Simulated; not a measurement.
Sn (body-centred tetragonal, space group No. 139) at seven volumes, plane-wave PAW LDA, shape and atoms relaxed at each. One row is withheld.

| V (Å³/atom) | P (GPa) |
|---|---|
| 23.521 | ? |
| 24.297 | 4.21 |
| 25.072 | 1.93 |
| 25.847 | 0.00 |
| 26.623 | -1.63 |
| 27.398 | -3.00 |
| 28.174 | -4.15 |

Q: Fit the shown pressures and predict the withheld one.

A: Third-order Birch–Murnaghan: P = (3/2)B₀(x^(7/2) − x^(5/2))[1 + (3/4)(B′ − 4)(x − 1)] with x = (V₀/V)^(2/3). Least squares on the six rows gives V₀ = 25.847 Å³/atom, B₀ = 58.92 GPa, B′ = 4.69. At V = 23.521, x = 1.0649 and P = 6.94 GPa. The run itself gave 6.93 GPa.

Space group I4/mmm (body-centred tetragonal). The cell is a hypothetical one with c much longer than a, like an fcc lattice stretched along c. It isn't tin's known high-pressure body-centred tetragonal phase, in which c is shorter than a. All runs are static, without thermal motion. Symmetry was held in the LDA relaxation. At this level the phase is mechanically unstable. Spin–orbit coupling is left out wherever it is not named.

Potentials: the earlier of the program's two PAW sets. The files were generated under PBE; for other functionals the program regenerates the frozen cores, and for LDA and PBEsol the local potential too.
